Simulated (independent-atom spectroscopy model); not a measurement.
Computed as the mass-weighted sum of elemental attenuation coefficients from the Elam tables. Densities come from database cells, mostly DFT-relaxed, and some compounds are hypothetical. Photon energy 40 keV.

**Question.** Order these materials by narrow-beam half-value layer (mm), smallest first.
A. Cr₄OF₁₁ (3.613 g/cm³)
B. Zr₃Mn₈Al (6.236 g/cm³)
C. Li₄Fe₃Co₅O₁₆ (4.279 g/cm³)
D. LuMg₂Mn₃S₈ (3.749 g/cm³)
E. Na₅Tb₄Si₄O₁₆F (5.028 g/cm³)
F. PrYMg₄ (3.385 g/cm³)

**Answer.** B (0.182), E (0.325), F (0.377), D (0.485), C (0.653), A (1.26).
